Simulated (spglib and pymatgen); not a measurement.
## YSi2 in P6/mmm

```cif
data_Si2Y
_chemical_formula_sum 'Y1 Si2'
_space_group_name_H-M_alt 'P6/mmm'
_space_group_IT_number 191
_space_group_name_Hall '-P 6 2'
_cell_length_a 4.07549
_cell_length_b 4.07549
_cell_length_c 3.99013
_cell_angle_alpha 90.000
_cell_angle_beta 90.000
_cell_angle_gamma 120.000
loop_
_atom_site_label
_atom_site_type_symbol
_atom_site_symmetry_multiplicity
_atom_site_Wyckoff_symbol
_atom_site_fract_x
_atom_site_fract_y
_atom_site_fract_z
_atom_site_occupancy
Y1 Y 1 a 0.00000 0.00000 0.00000 1
Si1 Si 2 d 0.33333 0.66667 0.50000 1
```

Question: Describe the stacking of atomic layers parallel to (100) and the surface mesh of an ideal cut.

Answer: Surface mesh 3.990 Å × 4.075 Å, angle 90.0°, area 16.26 Å². The stacking repeats (up to a lateral shift) every 3.529 Å. Layers (atoms within 0.1 Å grouped), per mesh:

| layer | height (Å) | atoms | gap to next (Å) |
|---|---|---|---|
| 1 | 0.00 | Y | 1.18 |
| 2 | 1.18 | Si | 1.18 |
| 3 | 2.35 | Si | 1.18 |

Coordinates from mp-2568 of the Materials Project (computed, not measured). Analysis: spglib and pymatgen, 0.01 Å.
